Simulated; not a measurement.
Starting cell, LaTaO$_{4}$ (space group Cmc2_1):

```
CELL_PARAMETERS angstrom
      1.95803    -7.22927     0.00000
      1.95803     7.22927     0.00000
      0.00000     0.00000     5.55795
ATOMIC_POSITIONS crystal
  La 0.82910 0.17090 0.16776
  La 0.17090 0.82910 0.66776
  Ta 0.58593 0.41407 0.21653
  Ta 0.41407 0.58593 0.71653
  O  0.91332 0.08668 0.74941
  O  0.08668 0.91332 0.24941
  O  0.46747 0.53253 0.06232
  O  0.53253 0.46747 0.56232
  O  0.70030 0.29970 0.42379
  O  0.29970 0.70030 0.92379
  O  0.66533 0.33467 0.94679
  O  0.33467 0.66533 0.44679
```

The atoms are displaced by Q × the pattern below (from a DFPT mode at Γ, largest move 1; Q in Å), at fixed cell.

```tsv
atom	x	y	z
La1	0.004	0.000	0.000
La2	-0.004	0.000	0.000
Ta3	-0.004	0.000	0.000
Ta4	0.004	0.000	0.000
O5	-0.013	0.000	0.000
O6	0.013	0.000	0.000
O7	0.443	0.000	0.000
O8	-0.443	0.000	0.000
O9	-0.666	0.000	0.000
O10	0.666	0.000	0.000
O11	1.000	0.000	0.000
O12	-1.000	0.000	0.000
```

Method: LDA (plane waves to 420 eV, PAW, scalar-relativistic). k mesh 7×7×5 (Γ-centred), Fermi-Dirac smearing 0.05 eV. Energies are smeared free energies. LaTaO4 is run without spin polarisation. LaTaO4 was relaxed with its symmetry unable to fall. Spin-orbit coupling is left out, though Ta is heavy. ΔE is measured from the undisplaced structure.

```json
[
 {"Q (Å)": "-0.1000", "ΔE (meV/cell)": "103.0"},
 {"Q (Å)": "-0.0833", "ΔE (meV/cell)": "71.4"},
 {"Q (Å)": "-0.0667", "ΔE (meV/cell)": "45.6"},
 {"Q (Å)": "-0.0500", "ΔE (meV/cell)": "25.6"},
 {"Q (Å)": "-0.0333", "ΔE (meV/cell)": "withheld"},
 {"Q (Å)": "-0.0167", "ΔE (meV/cell)": "2.8"},
 {"Q (Å)": "0.0000", "ΔE (meV/cell)": "0.0"},
 {"Q (Å)": "0.0167", "ΔE (meV/cell)": "2.8"},
 {"Q (Å)": "0.0333", "ΔE (meV/cell)": "withheld"},
 {"Q (Å)": "0.0500", "ΔE (meV/cell)": "25.6"},
 {"Q (Å)": "0.0667", "ΔE (meV/cell)": "45.6"},
 {"Q (Å)": "0.0833", "ΔE (meV/cell)": "71.4"},
 {"Q (Å)": "0.1000", "ΔE (meV/cell)": "103.0"}
]
```

Fit an even polynomial form (powers 2, 4) to the given rows and predict ΔE at Q = -0.0333.

Least squares on the 11 given rows: ΔE = (10230)·Q² + (7604)·Q⁴, in meV/cell with Q in Å; root-mean-square residual 0.05 meV/cell. At -0.0333 the fit gives 11.4 meV/cell; the calculation gives 11.4 meV/cell, the same to the digits shown. The quadratic term alone would give 11.3 meV/cell.

(A displaced cell: forces are minus the slopes of the energy, force constants its curvatures, and phonons follow from these.)
